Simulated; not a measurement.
Input:

Input:
```yaml
crystal:
  lattice:
    - [2.7047636823, 0.0, 0.0]
    - [-1.3523818412, 2.3423940601, 0.0]
    - [0.0, 0.0, 4.2660966811]
  atoms:
    - { symbol: Ru, position: [0.3333333333, 0.6666666667, 0.75] }
    - { symbol: Ru, position: [0.6666666667, 0.3333333333, 0.25] }
kpoints:
  mp_grid: { grid: [17, 17, 10] }
  band_path:
    path:
      - [[0.0, 0.0, 0.0], [0.5, 0.0, 0.0], [0.3333333333, 0.3333333333, 0.0], [0.0, 0.0, 0.0], [0.0, 0.0, 0.5], [0.5, 0.0, 0.5], [0.3333333333, 0.3333333333, 0.5], [0.0, 0.0, 0.5]]  # Γ-M-K-Γ-A-L-H-A
      - [[0.5, 0.0, 0.5], [0.5, 0.0, 0.0]]  # L-M
      - [[0.3333333333, 0.3333333333, 0.5], [0.3333333333, 0.3333333333, 0.0]]  # H-K
    npoints: 12
hamiltonian:
  xc: r2scan
  pseudopotentials: { paw: { folder: ./paw }, kind: paw }
scf:
  n_extra_bands: 8
  convergence: { dr2_threshold: 0.0000000001 }
  occupations: { method: gaussian, width: 0.1 }
checkpoint: { write: metal.run }
output:
  forces: true
  stress: true
  eigenvalues: true
  cutoff_correction: 700 eV
  dos:
    e_range: [-15.0, 12.0]
    de: 0.05
    nscf_kmesh: { grid: [26, 26, 15] }
    projected: { site_lists: { cell: [Ru] } }
```

Output (shortened):

```
Pseudopotential: Ru, paw, valence charge 16
Functional definition: r2SCAN
Crystal: 2 atoms, lattice volume = 27.028 Å³
Basis set: ecut = 500 eV, 687 PW (Γ), exchange–correlation on 80×80×128 points (64 copies of the dense FFT grid, shifted against one another)
Bands: 24, of which v1, the nominal top of the filled ones, is band 16 counted from 1 (15 counted from 0)
Symmetry: 24 space group operations
Space group: P63/mmc (ITA 194), of the structure as read, at distance tolerance 3.0e-5 Å
k-points: 198 of 2890
SCF iter   1: F=—  HF=-11782.418258 eV  |F-HF|=—  |Δ(HF+E_count)|=         —  Δρ=1.14e-1  dr2=3.41e0  dr2_τ=8.10e-2  ethr=3.10e-3  ⟨swp⟩=5.0  Hψ=20673  notcnv=0  defer=9
preconditioner: auto → none
SCF iter   2: F=—  HF=-11781.486180 eV  |F-HF|=—  |Δ(HF+E_count)|=   9.32e-1  Δρ=5.07e-2  dr2=6.41e-1  dr2_τ=6.09e-2  ethr=3.10e-3  ⟨swp⟩=2.8  Hψ=9902  notcnv=0  defer=619
SCF iter   3: F=—  HF=-11781.475010 eV  |F-HF|=—  |Δ(HF+E_count)|=   1.12e-2  Δρ=9.44e-3  dr2=1.50e-2  dr2_τ=8.36e-4  ethr=2.00e-3  ⟨swp⟩=2.1  Hψ=6839  notcnv=0  defer=620
SCF iter   4: F=—  HF=-11781.484469 eV  |F-HF|=—  |Δ(HF+E_count)|=   9.46e-3  Δρ=2.63e-3  dr2=1.78e-3  dr2_τ=7.76e-5  ethr=4.68e-5  ⟨swp⟩=2.0  Hψ=8053  notcnv=0  defer=620
SCF iter   5: F=—  HF=-11781.483959 eV  |F-HF|=—  |Δ(HF+E_count)|=   5.10e-4  Δρ=3.49e-4  dr2=2.92e-5  dr2_τ=1.36e-6  ethr=5.58e-6  ⟨swp⟩=2.1  Hψ=5776  notcnv=0  defer=620
SCF iter   6: F=—  HF=-11781.483954 eV  |F-HF|=—  |Δ(HF+E_count)|=   4.73e-6  Δρ=3.86e-5  dr2=2.01e-7  dr2_τ=3.26e-8  ethr=9.13e-8  ⟨swp⟩=2.2  Hψ=6152  notcnv=0  defer=620
SCF iter   7: F=—  HF=-11781.483954 eV  |F-HF|=—  |Δ(HF+E_count)|=   2.14e-7  Δρ=6.47e-6  dr2=2.83e-9  dr2_τ=1.21e-9  ethr=6.27e-10  ⟨swp⟩=2.1  Hψ=7420  notcnv=0  defer=620
SCF iter   8: F=—  HF=-11781.483954 eV  |F-HF|=—  |Δ(HF+E_count)|=   8.11e-9  Δρ=1.25e-6  dr2=3.98e-10  dr2_τ=5.07e-11  ethr=1.00e-12  ⟨swp⟩=10.6  Hψ=23727  notcnv=0
SCF iter   9: F=-11781.483954 eV  HF=-11781.483954 eV  |F-HF|=1.09e-11  |Δ(HF+E_count)|=  5.82e-11  Δρ=1.59e-7  dr2=6.57e-12  dr2_τ=1.55e-13  ethr=1.00e-12  ⟨swp⟩=4.0  Hψ=13560  notcnv=0
SCF 1 converged in 9 iterations: F = -11781.483954 eV  dr2 = 6.57e-12
NSCF: frozen V_eff on 111 k-points
NSCF: frozen V_eff on 560 k-points
SCF converged after 9 iterations
Free energy (F): -11781.483954 eV
Harris-Foulkes:  -11781.483954 eV  (|F-HF|=1.09e-11)
Internal energy: -11781.472659 eV  (E = F + TS)
E sigma→0 (E₀):  -11781.478307 eV
Entropy (-TS):   -0.011296 eV (-5.648 meV/atom)
Estimated correction to a cutoff of 700 eV: -0.002590 eV
Fermi energy:    23.345453 eV
--- Per-component energies (eV) ---
  E_band       = -140.713523
  E_kinetic    = 920.268220
  E_local      = -2528.467355  (includes V_loc(G=0)·N_el)
  E_nonlocal   = 825.296436
  E_hartree    = 837.885171
  E_xc         = -327.317994
  E_vxc        = -479.674770  (∫ρ·V_xc dr)
  E_paw        = -7039.552827  (= ΣΔE_a)
  E_vpaw       = -588.729546  (= ΣTr[D̂ρ^β])
  E_aug_tail   = 0.001321  (compensation charges beyond the density's cutoff)
  E_vtau       = 34.821690  (kinetic-family band-sum trace: ∫τ·v_τ [+ j·A + Jᵃ·Aᵃ] dr)
  E_ewald      = -4468.963727
  E_core_change = -0.621905  (= ΣΔE_core)
  E_smearing   = -0.011296  (= −TS)
  E_closure    = 0.000000  (closes the sum)
  Σ components = -11781.483954   (vs F -11781.483954, Δ=0.00e0)
  [band-id]    e_kinetic+e_local+e_nonlocal+2·e_hartree+e_vxc+e_vpaw+e_augmentation_tail+e_vtau = -140.713661   (vs E_band -140.713523, Δ=-1.38e-4)
--- Forces (eV/Å), atoms counted from 1 ---
  atom   1  Ru     0.00000000     0.00000000     0.00000000
  atom   2  Ru     0.00000000     0.00000000     0.00000000
  max |Σ_I F_I| component: 2.31e-18 eV/Å
--- Stress (GPa, compression-positive) ---
       -0.006008       0.000000       0.000000
        0.000000      -0.006008       0.000000
        0.000000       0.000000      -0.005942
  P = ⅓ Tr σ = -0.0060 GPa (-0.060 kbar)
--- Band table (eV; the first three rows and the last of 198) ---
  k-point 0: bands = ["-52.0226", "-51.7911", "-21.7691", "-20.7552", "-20.7552", "-20.5670", "-20.5670", "-20.5103", "14.9748", "16.8068", "20.5992", "20.5992", "20.8205", "21.3128", "21.3128", "21.8236", "21.8236", "24.5623", "24.5623", "24.7310", …
  k-point 1: bands = ["-52.0170", "-51.7969", "-21.7397", "-20.7507", "-20.7507", "-20.5716", "-20.5716", "-20.5427", "15.0937", "16.8477", "20.5223", "20.5223", "20.7604", "21.2415", "21.2415", "21.9940", "21.9940", "24.3344", "24.5701", "24.5701", …
  k-point 2: bands = ["-52.0008", "-51.8136", "-21.6540", "-20.7374", "-20.7374", "-20.6362", "-20.5851", "-20.5851", "15.4365", "16.9578", "20.3889", "20.3889", "20.6004", "21.0560", "21.0560", "22.3986", "22.3986", "23.3681", "24.5617", "24.5617", …
  k-point 197: bands = ["-51.7764", "-51.7764", "-21.5154", "-21.5154", "-21.2053", "-21.2053", "-20.7276", "-20.7276", "18.2911", "18.2911", "19.0775", "19.0775", "20.4507", "20.4507", "22.1050", "22.1050", "24.6348", "24.6348", "31.8305", "31.8305", …
```

Cost: roughly 30 core-seconds on shared cores.

Space group P6_3/mmc (hcp (Mg type)). Symmetry was held in the r²SCAN relaxation. The run is not spin-polarised. Spin–orbit coupling is left out wherever it is not named.

Potentials: the earlier of the program's two PAW sets. The files were generated under PBE; for other functionals the program regenerates the frozen cores, and for LDA and PBEsol the local potential too.

The program is a plane-wave DFT code.
